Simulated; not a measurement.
The relaxed structure here is a generated cell of W: the first start was made by a random draw of sites in a space group, and the end was not matched to a known phase here, so it may be hypothetical. Known forms of W include space group No. 229.

One stationary structure of W. Method: PBE (plane waves to 420 eV, PAW, scalar-relativistic).

```xyz
4
Lattice="-2.6020 2.6020 2.6020 2.6020 -2.6020 2.6020 2.6020 2.6020 -2.6020" Properties=species:S:1:pos:R:3 pbc="T T T"
W      1.0796     1.0796     1.0796
W      1.5224     1.5224    -1.5224
W      1.5224    -1.5224     1.5224
W     -1.5224     1.5224     1.5224
```

**Question.** Determine the symmetry and give the standard cell with its independent sites.

**Answer.** Space group I-43m (No. 217); a = 5.204 Å, b = 5.204 Å, c = 5.204 Å, α = 90.00°, β = 90.00°, γ = 90.00°

| atom | site | symmetry | x | y | z |
|---|---|---|---|---|---|
| W | 8c | .3m | 0.2074 | 0.2074 | 0.2074 |

**Question.** Give the shortest distances between elements (the closest pairs, up to four, under 3.6 Å).

**Answer.** W–W 2.68 Å.

| Item | Value |
|---|---|
| Volume per atom | 17.62 Å³ |
| Band gap | no gap (metallic) |
| Density of states at the Fermi level | about 0.72 states/eV/atom (0.05 eV Fermi–Dirac broadening, 13×13×13 k-mesh) |

No spin polarisation in the result.

The run could not lose the symmetry of its start, so the end can be a saddle point.
